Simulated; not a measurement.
TiO (rock salt) was relaxed and computed twice (plane waves, PAW), once with PBEsol and once with r²SCAN.

```
                                                                         run 1                                                                      run 2
------------------------------------  ----------------------------------------  -------------------------------------------------------------------------
cell                                  a = b = c = 4.2566 Å, α = β = γ = 90.00°  a = 4.224 Å, b = 4.224 Å, c = 4.224 Å, α = 90.00°, β = 90.00°, γ = 90.00°
ΔH_f (eV/atom)                                                           -2.47                                                                      -2.41
B₀ by P(V) fit (GPa)                                                       242                                                                        248
highest Γ mode, no LO–TO term (cm⁻¹)                                       436                                                                        411
```

Q: Which run used which functional?

A: Run 1 is r²SCAN, run 2 is PBEsol.

Standing as an ambient phase not checked: TiO, rock salt. All cells were relaxed under the symmetry of their starts (and spin orders); stability against distortions was not tested throughout. Rows with no word on spin ran without spin polarisation.

Potentials: the later of the program's two PAW sets.

The program is a plane-wave DFT code.

Formation energies count from the lowest solids of the elements computed at the same level, not from gases.
